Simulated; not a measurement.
YGe₂N₄:
```
CELL_PARAMETERS angstrom
      3.19416     0.00000     0.00000
     -1.59708     2.76623     0.00000
      0.00000     0.00000    41.00000
ATOMIC_POSITIONS crystal
  N  0.33333 0.66667 0.40895
  Ge 0.66667 0.33333 0.42222
  N  0.66667 0.33333 0.46713
  Y  0.00000 0.00000 0.50000
  N  0.33333 0.66667 0.53287
  Ge 0.33333 0.66667 0.57778
  N  0.66667 0.33333 0.59105
```
The run is spin-polarised; directions of the spins, atom by atom: 0 0 ↑ 0 ↑ 0 0.
Free-standing layer in the xy plane with vacuum along z and no interaction between images.

Relaxed with r²SCAN+D4.

Q: All from r²SCAN+D4 (plane waves, PAW), unless another level is named. Give the electronic character.

A: metallic.

Q: Predict the work function.

A: 6.89 eV.

Space group P-3m1 (MA2Z4 (octahedral core, outer Z over the far inner Z)-type). The layer was typed in or built on a layer type; whether it exists free-standing was not checked. The r²SCAN+D4 relaxation kept the symmetry of its start; its stability against distortions is not shown here. The final state is ferromagnetic, the only order run, not a proven ground state. The moment sits mainly on the two inner N atoms, about 0.5 μB each; setting these two antiparallel was not tried. Other orbital occupations within this spin state were not tried. No Hubbard U is applied.

Potentials: the later of the program's two PAW sets.
